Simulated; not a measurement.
PbSe:
```yaml
crystal:
  lattice:
    - [0.00000, 3.06690, 3.06690]
    - [3.06690, 0.00000, 3.06690]
    - [3.06690, 3.06690, 0.00000]
  atoms:
    - { symbol: Pb, position: [0.00000, 0.00000, 0.00000] }
    - { symbol: Se, position: [0.50000, 0.50000, 0.50000] }
```

Relaxed with PBE+D3(BJ).

### Question
Decompose the optical modes at the zone centre into irreducible representations, and say which are infrared and Raman allowed.

### Answer
Point group m-3m: Γ_opt = T1u. Infrared: T1u. Raman: none.

### Question
Assign frequencies (DFPT, PBE+D3(BJ) (plane waves, PAW); without the LO–TO term).

### Answer
T1u 47 cm⁻¹.

Space group Fm-3m (rock salt). The PBE+D3(BJ) relaxation kept the symmetry of its start; of distortions, only those at the zone centre were tested. The volume moved by -18 % from the start of the relaxation. Spin–orbit coupling is left out wherever it is not named.

Potentials: the later of the program's two PAW sets.
